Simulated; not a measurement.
Li$_{2}$S (anti-fluorite, Fm-3m), a = b = c = 5.567 Å, α = β = γ = 90.00°; the cell used has 3 atoms.

Relaxed with LDA.

Question: Give the optical modes at the zone centre with their infrared and Raman activity from DFPT, plane-wave PAW LDA.

Answer: Transverse frequencies, without the LO–TO term; a row sums one degenerate level.

```tsv
ω (cm⁻¹)	degeneracy	IR ((D/Å)²/amu)	Raman (Å⁴/amu)	activity	symmetry
354	3	23.91	0	IR	T1u
400	3	0.00	13	Raman	T2g
```

Question: How high does the top mode go among those that the LO–TO term moves?

Answer: 473 cm⁻¹ for q along x.

The cell was relaxed with LDA under the symmetry of its start; phonons on a q-mesh show no instability.

Potentials: the later of the program's two PAW sets.
